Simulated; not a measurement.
NiO$_{2}$:
```xyz
6
Lattice="4.8937 0.0000 0.0000 0.0000 4.8937 0.0000 0.0000 0.0000 26.0000" Properties=species:S:1:pos:R:3 pbc="T T F"
Ni     0.0000     0.0000    13.0000
Ni     2.4468     2.4468    13.0000
O      1.2234     3.6703    13.0000
O      3.6703     1.2234    13.0000
O      1.2234     1.2234    13.0000
O      3.6703     3.6703    13.0000
```
The run is spin-polarised; directions of the spins, atom by atom: ↑ ↓ 0 0 0 0.
Free-standing layer in the xy plane with vacuum along z and no interaction between images.

Relaxed with r²SCAN+D4.

Problem. All from r²SCAN+D4 (plane waves, PAW), unless another level is named. Give the electronic character.

Solution. metallic.

Problem. Next, the work function?

Solution. 6.36 eV.

Space group P4/mmm (flat square MX2-type). The layer was typed in or built on a layer type; whether it exists free-standing was not checked. It is flat by the symmetry kept. The r²SCAN+D4 relaxation kept the symmetry of its start, as lowered by the spin order; whether a distortion lowers the energy is not shown. The final state is antiferromagnetic and not the ground state: a ferromagnetic run of nearly the same cell, on a coarser k-mesh, ended clearly lower in energy and has no gap either. The work function above is that of the antiferromagnetic state. No Hubbard U is applied. The compound may be a true metal, but semilocal functionals without U, or a wrong spin order, can also close a gap.

Potentials: the later of the program's two PAW sets.
